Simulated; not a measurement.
GaAs in space group P6_3mc (No. 186; Pearson symbol hP12), the unnamed program at the PBE level (PAW), all energies at zero smearing, with the estimated change up to a 700 eV cutoff added, with one set of potentials and settings (totals compare only within such a set). Cell of 12 atoms (6 Ga, 6 As): -51839.119 eV.

```
element            reference phase  E (eV/atom)
-------  -------------------------  -----------
Ga       Cmce, 4 atoms in the cell   -3783.0209
As       R-3m, 2 atoms in the cell   -4856.1377
```

Formation energy per atom, worked out: (-51839.119 − 6×(-3783.0209) − 6×(-4856.1377))/12 = -0.347 eV/atom (-34 kJ per mol of atoms), at 0 K, without zero-point energy or fitted corrections.

The cell is a constructed one: a structure type filled with these elements; the Crystallography Open Database copy checked does not list it. It is not the phase usual at ambient conditions (space group No. 216). The cell was relaxed with PBE under the symmetry of its start; whether a distortion lowers the energy is not shown. The references are the lowest solids computed at this level, not always the standard phases.

Potentials: the later of the program's two PAW sets.
